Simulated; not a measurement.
## Property card for two-dimensional Ti2CFO

Ti2CFO:
```
CELL_PARAMETERS angstrom
      3.01015     0.00000     0.00000
     -1.50507     2.60686     0.00000
      0.00000     0.00000    36.00000
ATOMIC_POSITIONS crystal
  O  0.00000 0.00000 0.43570
  Ti 0.33333 0.66667 0.46123
  C  0.66667 0.33333 0.49835
  Ti 0.00000 0.00000 0.52993
  F  0.33333 0.66667 0.56430
```
The layer is periodic in x and y and isolated along z.

Method: the unnamed program at the r²SCAN+D4 level (PAW). Lattice and atoms are relaxed at this level; other levels are named.

### Structure

- In-plane lattice: a = 3.010 Å
- Distance between the outermost nuclei: 4.63 Å

### Electronic structure

Electronic character: metallic
Work function: 4.35 from the upper, 6.05 eV from the lower vacuum level
Step of the vacuum level across the layer: 1.70 eV

### Charges

- Bader charges = O -1.18, Ti +1.83 to +2.05, C -1.91, F -0.78 e

Space group P3m1 (Janus MXene-type). The layer was typed in or built on a layer type; whether it exists free-standing was not checked. The cell was relaxed with r²SCAN+D4 under the symmetry of its start; whether a distortion lowers the energy is not shown. The workflow began spin-polarised and lost its moments. The compound may be a true metal, but semilocal functionals without U, or a wrong spin order, can also close a gap.

Potentials: the later of the program's two PAW sets.
